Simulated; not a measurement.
Input and command of a plane-wave DFT calculation:

```yaml
crystal:
  lattice:
    - [5.4243863596, 0.0, 0.0]
    - [0.0, 5.4243863596, 0.0]
    - [0.0, 0.0, 5.4243863596]
  atoms:
    - { symbol: Mg, position: [0.0, 0.5, 0.25] }
    - { symbol: Mg, position: [0.0, 0.5, 0.75] }
    - { symbol: Mg, position: [0.25, 0.0, 0.5] }
    - { symbol: Mg, position: [0.75, 0.0, 0.5] }
    - { symbol: Mg, position: [0.5, 0.75, 0.0] }
    - { symbol: Mg, position: [0.5, 0.25, 0.0] }
    - { symbol: S, position: [0.0, 0.0, 0.0] }
    - { symbol: S, position: [0.5, 0.5, 0.5] }
basis:
  ecutwfc: 420
kpoints:
  mp_grid: { grid: [4, 4, 4] }
hamiltonian:
  xc: pbe
scf:
  occupations: { method: gaussian, width: 0.1 }
  lower_state_search: "off"
output:
  forces: true
  stress: true
  eigenvalues: true
```

```bash
dft run input.yaml --threads 1 --pin off --max-ram 2560MiB --backend cpu --events-out ev --progress --plain --runs-dir out
```

Processor: Intel(R) Xeon(R) Platinum 8259CL CPU @ 2.50GHz (Skylake/Cascade Lake), 1 thread, on a host shared with other jobs.

Problem. How long does it run, and how much memory does it take?

Solution. About 4.6 s on 1 thread of Intel(R) Xeon(R) Platinum 8259CL CPU @ 2.50GHz (Skylake/Cascade Lake), with other jobs on the host, peak memory 0.41 GiB. It solves 44 bands at 10 k points (the mesh reduced by the symmetry that the task leaves, which can be less than the crystal's) with about 3119 plane waves, in 6 SCF iterations.
